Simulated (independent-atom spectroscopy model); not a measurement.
Model calculation of the refractive index n = 1 − δ + i β from Henke atomic scattering factors, independent atoms; the tables cover 30 eV to 30 keV.

The intended calculation: ReO₂F₃, density 5.514 g/cm³, photon energy 6930.3 eV.

Question: This was typed. What does the program do?

```yaml
formula: ReO2F3
density: 0.5514   # g/cm3
photon_energy: 6930.3   # eV
```

Answer: It runs and returns δ = 1.983e-06, β = 1.387e-07. The density was typed ten times too small, and δ and β scale with it. The sound input gives δ = 1.983e-05 and β = 1.387e-06.
